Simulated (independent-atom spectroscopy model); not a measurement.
Calculated thin-foil intensities (RBEB ionisation, xraylib yields and rates) for an ideal detector. Only a fixed set of main lines is modelled (Kα, Kβ; from Sc Lℓ, Lη, Lα, Lβ1-4,6,15, Lγ1-3; from Gd Mα and Mβ, which are rough), and Siegbahn partners within 80 eV are merged at their weighted mean. Lines under 0.5 % are left out. Conditions: 60 keV beam, spectrum up to 20 keV.

Question: Every element of the compound shows at least one peak. Which elements are present, and in what ratio?

```tsv
energy (keV)	relative intensity
0.183	12.0
0.678	8.8
0.693	2.3
0.776	100.0
0.791	28.6
0.866	5.5
4.633	0.95
5.228	24.0
5.722	10.3
5.723	1.5
5.829	2.3
6.090	3.9
6.604	1.7
6.894	0.91
6.925	91.7
7.649	12.4
```

In this model the signal per atom, relative to the largest, is 0.381 for the peak at 0.183, 1.00 for the peak at 0.776, 0.911 for the peak at 5.228.

Answer: Nd₅Co₁₉B₆. Assignments: 0.183 B Kα1,2, 0.678 Co Lℓ, 0.693 Co Lη, 0.776 Co Lα1,2, 0.791 Co Lβ1, 0.866 Co Lβ3,4, 4.633 Nd Lℓ, 5.228 Nd Lα1,2, 5.722 Nd Lβ1, 5.723 Nd Lβ4, 5.829 Nd Lβ3, 6.090 Nd Lβ2,15, 6.604 Nd Lγ1, 6.894 Nd Lγ2,3, 6.925 Co Kα1,2, 7.649 Co Kβ1,3. Intensity over signal per atom gives B 12.0/0.381 ≈ 32, Co 100.0/1.00 ≈ 100, Nd 24.0/0.911 ≈ 26, in the ratio 6 : 19 : 5.
